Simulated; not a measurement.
The start is a generated cell, AlNi3 placed in the AFLOW prototype AB3_mC16_12_g_ij (D0_15, as in AlCl3). Cell shape, volume and atoms are optimised at zero target pressure with PBEsol (plane waves to 420 eV, PAW, scalar-relativistic). The first steps use a coarse 8×8×7 k-mesh.

Initial structure:
```yaml
crystal:
  lattice:
    - [2.34207, -4.05288, 0.00000]
    - [2.34207, 4.05288, 0.00000]
    - [-1.52494, 0.00000, 4.62454]
  atoms:
    - { symbol: Al, position: [0.83380, 0.16620, 0.00000] }
    - { symbol: Al, position: [0.16620, 0.83380, 0.00000] }
    - { symbol: Ni, position: [0.21470, 0.21470, 0.22630] }
    - { symbol: Ni, position: [0.78530, 0.78530, 0.77370] }
    - { symbol: Ni, position: [0.93049, 0.57311, 0.22480] }
    - { symbol: Ni, position: [0.42689, 0.06951, 0.77520] }
    - { symbol: Ni, position: [0.06951, 0.42689, 0.77520] }
    - { symbol: Ni, position: [0.57311, 0.93049, 0.22480] }
```
Spin-polarised start, with parallel moments on Ni.

How does the volume change?

+8.0 %, from 10.97 to 11.85 Å³/atom.

How do the shortest distances between atoms change?

The closest pairs of elements (up to four, under 3.6 Å), start → end: Al–Ni 1.83 → 2.39 Å; Ni–Ni 2.47 → 2.46 Å; Al–Al 2.69 → 2.48 Å.

What band gap does the relaxed structure have at this level?

Zero (metallic).

What magnetic moments remain?

Zero (the starting moments vanished).

The space group stays C2/m (No. 12) (the run could not lower it), with 8 atoms in the primitive cell. Final values are on a 11×11×7 k-mesh of the relaxed cell. The start holds a very short contact (Al–Ni 1.83 Å). No spin polarisation in the result: the starting moments vanished. A magnetic state may lie lower.

The run could not lose the symmetry of its start, so the end can be a saddle point.

The relaxed structure here is a generated cell of AlNi3: the first start was made by placing the elements on the sites of a structure type, and the end was not matched to a known phase here, so it may be hypothetical. Known forms of AlNi3 include space group No. 221.
